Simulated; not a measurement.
Is this In2Sb stable against decomposition?

Computed with DFT PBE, scalar-relativistic, plane waves, PAW. Settings: cutoff 420 eV, Γ-centred meshes spaced at most about 0.3 Å⁻¹, and about 0.25 Å⁻¹ or finer for metals (2π included), Gaussian smearing. No spin polarisation.

Formation energies are uncorrected and refer to the elements' standard structures at the same level.

All energies are static (0 K, no zero-point motion). These runs have no spin–orbit coupling, which can matter for Sb.

The competitors are the elements and 5 reference phases of this chemical system (from databases or known types: In2Sb, In3Sb, In5Sb3, InSb, InSb3), relaxed at the same level; other known phases may be missing.


```cif
data_structure
_symmetry_space_group_name_H-M 'P 1'
_symmetry_Int_Tables_number 1
_cell_length_a 5.2369
_cell_length_b 5.2369
_cell_length_c 5.2369
_cell_angle_alpha 60.000
_cell_angle_beta 60.000
_cell_angle_gamma 60.000
_cell_volume 101.55
loop_
_atom_site_label
_atom_site_type_symbol
_atom_site_fract_x
_atom_site_fract_y
_atom_site_fract_z
_atom_site_occupancy
In1 In 0.25000 0.25000 0.25000 1
In2 In 0.75000 0.75000 0.75000 1
Sb1 Sb 0.00000 0.00000 0.00000 1
```

The lowest competing mixture at this composition:

```csv
phase,space group,source,share of atoms,ΔE_f (eV/atom)
In,-,element,0.3333,-0.0017
InSb,F-43m (No. 216),COD,0.6667,-0.128
```

The lowest database cell of In (-0.0017) lies slightly below the reference, hence the non-zero entry.

**Question.** What are the hull's energy here, the candidate's formation energy and its margin?

**Answer.** The hull lies at -0.086 eV/atom, the weighted sum of the last column. The candidate has 0.060 eV/atom, which is 146 meV/atom above it. The candidate matches no cell in the subsets of the Crystallography Open Database and the Materials Project at hand. It is metastable at best. Whether it is a true minimum wasn't tested by phonons. It has the anti-fluorite type.
